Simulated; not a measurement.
Ba:
```
Ba
1.0
    3.44636    -2.44628     0.00000
    3.44636     2.44628     0.00000
    0.00000     0.00000     6.90190
Ba
2
Cartesian
  3.44636  -1.22282   1.72548
  3.44636   1.22282   5.17643
```

Relaxed with PBEsol. Special points in fractions of this cell's reciprocal vectors: Γ (0.000, 0.000, 0.000); Y (0.500, 0.500, 0.000); F0 (0.376, 0.624, 0.000); Δ0 (-0.376, 0.376, 0.000); Z (0.000, 0.000, 0.500); B0 (-0.376, 0.376, 0.500); G0 (0.376, 0.624, 0.500); T (0.500, 0.500, 0.500); S (0.000, 0.500, 0.000); R (0.000, 0.500, 0.500).

Q: List the band energies nearest the Fermi level at these points for DFT-PBEsol with PAW potentials.

A: In eV from the Fermi level; about four levels below and three above (degenerate sets whole), none deeper than 8.9 eV; points with the same levels are listed once.

```
k               below                above
--  -----------------  -------------------
Γ         -2.77 -0.93       0.68 1.52 1.92
Y   -0.93 -0.62 -0.62       0.68 1.53 3.48
F0  -0.30 -0.29 -0.29       0.55 1.15 2.94
Z         -1.68 -1.68  1.18 1.18 1.20 1.20
B0                  –  0.32 0.32 0.33 0.33
T         -0.25 -0.25  0.22 0.22 1.87 1.87
S         -0.37 -0.37  0.52 0.53 0.95 0.95
R         -0.93 -0.93  0.70 0.70 1.51 1.51
```

Space group I4/mmm (nearly bcc (W type)). The cell lies within 0.08 Å of space group Im-3m (bcc (W type)), so the lower symmetry may be a remainder of the relaxation. The cell was relaxed with PBEsol under the symmetry of its start; of distortions, only those at the zone centre were tested. Point labels and valley counts follow the cell and symmetry of the run, lower than the named group. Spin–orbit coupling is left out wherever it is not named.

Potentials: the later of the program's two PAW sets.
